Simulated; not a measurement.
An input:

Input:
```yaml
crystal:
  lattice:
    - [7.444723882, 0.0, 0.0]
    - [-3.722361941, 6.447320006, 0.0]
    - [0.0, 0.0, 5.1123125822]
  atoms:
    - { symbol: Ti, position: [0.3333333333, 0.6666666667, 0.0] }
    - { symbol: Ti, position: [0.6666666667, 0.3333333333, 0.0] }
    - { symbol: Ti, position: [0.6666666667, 0.3333333333, 0.5] }
    - { symbol: Ti, position: [0.3333333333, 0.6666666667, 0.5] }
    - { symbol: Ti, position: [0.2505720389, 0.0, 0.25] }
    - { symbol: Ti, position: [0.7494279611, 0.0, 0.75] }
    - { symbol: Ti, position: [0.2505720389, 0.2505720389, 0.75] }
    - { symbol: Ti, position: [0.7494279611, 0.7494279611, 0.25] }
    - { symbol: Ti, position: [0.0, 0.2505720389, 0.25] }
    - { symbol: Ti, position: [0.0, 0.7494279611, 0.75] }
    - { symbol: Si, position: [0.608081555, 0.0, 0.25] }
    - { symbol: Si, position: [0.391918445, 0.0, 0.75] }
    - { symbol: Si, position: [0.608081555, 0.608081555, 0.75] }
    - { symbol: Si, position: [0.391918445, 0.391918445, 0.25] }
    - { symbol: Si, position: [0.0, 0.608081555, 0.25] }
    - { symbol: Si, position: [0.0, 0.391918445, 0.75] }
kpoints:
  mp_grid: { grid: [7, 7, 8] }
hamiltonian:
  xc: r2scan
  pseudopotentials: { kind: paw }
scf:
  occupations: { method: gaussian, width: 0.05 }
relax:
  f_tol: 0.01
  max_steps: 60
  cell: { stress_tol: 0.015 }
output: { eigenvalues: true }
```

**Question.** How many symmetry operations and irreducible k-points will the run report?

**Answer.** 24 operations, 40 of 392 k-points.

**Question.** With a cutoff of 500 eV, how many plane waves at Γ?

**Answer.** 6229.

It took about 5 core-minutes (a rough figure) on shared server cores.

Space group P6_3/mcm. The first step of the workflow began from a Materials Project structure, measured or hypothetical; the Crystallography Open Database files this formula in space group No. 193, but the cells were not matched. Its standing as an ambient phase is unchecked. The cell was relaxed with r²SCAN under the symmetry of its start; its stability against distortions is not shown here. No spin polarisation was allowed.

Potentials: the later of the program's two PAW sets.

The program is a plane-wave DFT code.
